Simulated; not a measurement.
### Question
Bi (A7 (α-As type), R-3m) is relaxed with PBEsol (plane waves, PAW). What lattice parameters of the conventional cell result?

### Answer
a = 4.525 Å, c = 11.651 Å.

### Question
Give the free coordinates with the occupied sites.

### Answer
In one choice of origin and axes:

```csv
atom,site,symmetry,x,y,z
Bi,6c,3m,0.0000,0.0000,0.2367
```

The PBEsol relaxation kept the symmetry of its start. Axis ratios of metals converge slowly with the k-mesh, so a and c are less sure than the volume. Scalar-relativistic: spin–orbit coupling is off unless named, which matters more the heavier the elements.

Potentials: the earlier of the program's two PAW sets. The files were generated under PBE; for other functionals the program regenerates the frozen cores, and for LDA and PBEsol the local potential too.
